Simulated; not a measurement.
Monolayer MoP₄Si₂ (MA2Z4 (prismatic core, outer Z over the empty site)-type, P-6m2 in the vacuum cell, 7 atoms) under equal strain ε along x and y, atoms relaxed, r²SCAN+D4 in a plane-wave PAW code. Strained cells keep size and symmetry, so buckling is not allowed; words on stability below refer to the unstrained layer.

```json
[
 {"ε (%)": "-4", "tension xx (N/m)": "-13.52", "gap on the k-mesh (eV)": "1.07"},
 {"ε (%)": "-2", "tension xx (N/m)": "-8.77", "gap on the k-mesh (eV)": "0.92"},
 {"ε (%)": "0", "tension xx (N/m)": "0.00", "gap on the k-mesh (eV)": "0.75"},
 {"ε (%)": "2", "tension xx (N/m)": "?", "gap on the k-mesh (eV)": "?"},
 {"ε (%)": "4", "tension xx (N/m)": "10.51", "gap on the k-mesh (eV)": "0.33"}
]
```

### Question
Fit the shown tensions and predict the withheld one.

### Answer
A parabola gives σ = -1.04 + 309.1ε + (-398)ε² N/m, whose slope estimates C11 + C12. At ε = 0.02 that is 4.98 N/m. The run itself gave 5.60 N/m.

### Question
Do the same for the gap, with a straight line.

### Answer
E_g = 0.72 + (-9.33)ε eV gives 0.53 eV. The run gave 0.64 eV, so a line does not hold over the range.

The layer was typed in or built on a layer type; whether it exists free-standing was not checked. Symmetry was held in the r²SCAN+D4 relaxation; its stability against distortions is not shown here. No spin polarisation was allowed. Spin–orbit coupling is left out wherever it is not named.

Potentials: the later of the program's two PAW sets.
